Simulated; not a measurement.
SnGeO3:
```
CELL_PARAMETERS angstrom
      3.63236     0.00000     0.00000
      0.00000     3.63236     0.00000
      0.00000     0.00000     4.66668
ATOMIC_POSITIONS crystal
  Ge 0.50000 0.50000 0.49386
  Sn 0.00000 0.00000 0.02647
  O  0.50000 0.50000 0.86767
  O  0.50000 0.00000 0.35900
  O  0.00000 0.50000 0.35900
```

Relaxed with PBEsol.

### Question
Decompose the optical modes at the zone centre into irreducible representations, and say which are infrared and Raman allowed.

### Answer
Point group 4mm: Γ_opt = 3A1 + B1 + 4E. Infrared: A1, E. Raman: A1, B1, E.

### Question
Assign frequencies (DFPT, PBEsol (plane waves, PAW)).

### Answer
E 58, E 200, A1 204, E 297, B1 302, A1 386, E 566, A1 695 cm⁻¹.

Subscripts of B labels follow the axes of the standard setting.

Space group P4mm. A made-up cell: these elements were put on the sites of a structure type; neither database checked (COD, Materials Project) lists it. Its standing as an ambient phase is unchecked. The PBEsol relaxation kept the symmetry of its start; its stability against distortions is not shown here. As this level gives no gap, phonon frequencies hold no LO–TO term and depend on the k-mesh and smearing (Fermi–Dirac, 0.1 eV here). Spin–orbit coupling is left out wherever it is not named.

Potentials: the earlier of the program's two PAW sets. The files were generated under PBE; for other functionals the program regenerates the frozen cores, and for LDA and PBEsol the local potential too.
